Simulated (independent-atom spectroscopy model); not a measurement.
X-ray reflectivity of SiC / Si

Calculated: specular X-ray reflectivity by Parratt recursion with Névot-Croce roughness and Henke factors; no beam divergence or background; θ is the grazing angle of incidence, not 2θ. Photon energy 10000 eV; layers from the top.

```tsv
layer	density (g/cm³)	thickness (nm)	roughness of its top (nm)
SiC	2.86	2.76	0.36
Si	2.33	substrate	0.17
```

```
θ (°)  log₁₀ R
  0.1    -0.01
 0.15    -0.02
  0.2    -0.78
 0.25    -1.40
  0.3    -1.77
 0.35    -2.06
  0.4    -2.29
 0.45    -2.49
  0.5    -2.67
 0.55    -2.83
  0.6    -2.99
 0.65    -3.14
  0.7    -3.28
 0.75    -3.43
  0.8    -3.57
 0.85    -3.72
  0.9    -3.87
 0.95    -4.02
    1    -4.17
 1.05    -4.32
  1.1    -4.47
 1.15    -4.62
  1.2    -4.76
 1.25    -4.89
  1.3    -4.99
 1.35    -5.08
  1.4    -5.14
 1.45    -5.18
  1.5    -5.21
 1.55    -5.24
  1.6    -5.26
 1.65    -5.29
  1.7    -5.32
 1.75    -5.36
  1.8    -5.40
 1.85    -5.46
  1.9    -5.52
 1.95    -5.59
    2    -5.67
 2.05    -5.76
  2.1    -5.86
 2.15    -5.97
  2.2    -6.09
 2.25    -6.23
  2.3    -6.38
 2.35    -6.56
  2.4    -6.75
 2.45    -6.96
  2.5    -7.18
 2.55    -7.38
```

The reflectivity stays below one half from 0.2° on. Away from its ends the grid shows no minima deeper than 0.02 in log₁₀ R, and log₁₀ R is -7.4 at 2.55°.
